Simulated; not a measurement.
Given:

Si3N4:
```xyz
14
Lattice="0.0000 3.8651 3.8651 3.8651 0.0000 3.8651 3.8651 3.8651 0.0000" Properties=species:S:1:pos:R:3 pbc="T T T"
Si     4.8313     4.8313     4.8313
Si     4.8313     2.8988     2.8988
Si     2.8988     4.8313     2.8988
Si     2.8988     2.8988     4.8313
Si     1.9325     1.9325     1.9325
Si     0.0000     0.0000     0.0000
N      6.7064     6.7064     6.7064
N      6.7064     4.8888     4.8888
N      4.8888     6.7064     4.8888
N      4.8888     4.8888     6.7064
N      2.9562     2.9562     2.9562
N      2.9562     4.7739     4.7739
N      4.7739     2.9562     4.7739
N      4.7739     4.7739     2.9562
```

This is the r²SCAN-relaxed structure.

Problem. All from DFT-r²SCAN with PAW potentials, unless another level is named. Predict the Bader charges.

Solution. Si +3.15 to +3.21, N -2.39 e.

Space group Fd-3m. The cell was relaxed with r²SCAN under the symmetry of its start.

Potentials: the later of the program's two PAW sets.
